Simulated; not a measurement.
O (atom) over the lowest of the grid places tried on the rigid (100) face of LaMg, space group Pm-3m (No. 221) (last atom):

```
CELL_PARAMETERS angstrom
3.96500 0.00000 0.00000
0.00000 3.96500 0.00000
0.00000 0.00000 24.94750
ATOMIC_POSITIONS crystal
Mg 0.50000 0.50000 0.34072
La 0.00000 0.00000 0.42018
Mg 0.50000 0.50000 0.49905
La 0.00000 0.00000 0.57444
O 0.25000 0.50000 0.58491
```

Method: DFT PBE, scalar-relativistic, plane waves, PAW. Cutoff 420 eV; k points 7×7×1 on the computed 5-atom cell (Γ-centred); Gaussian smearing, width 0.10 eV; no spin polarisation. The cell repeats along c with a dipole correction in the vacuum.

(1) How do the energy and the force along the normal change as the adatom is moved up or down?

The slab stays rigid and the adatom is held in the plane, where a sideways force can remain, so the lowest energy shown is no adsorption minimum.

Without spin polarisation the far tail lies too high for an open-shell atom.

Spin-orbit coupling is left out, which matters for the bands of heavy elements. A slab's gap narrower than the smearing isn't settled.

Answers

(1) 
```csv
height over the highest slab atom (Å),E − E_min (eV),F_z (eV/Å)
-0.29,0.431,2.13
-0.04,0.099,0.72
0.26,0.000,0.01
0.56,0.103,-0.77
0.96,0.728,-2.41
1.46,2.387,-4.00
2.26,5.600,-3.38
```

Wall-clock times, where recorded: PBE cell relaxation (2 atoms), 3.9 s; PBE single point (7 runs, 5 atoms), 9.7 to 32 s each; PBE relaxation (5 atoms), 1.9 min. They ran on 2 threads of Arm Neoverse V1. The times give a sense of scale, and aren't a controlled comparison. The hosts were shared, and the program was a development build.
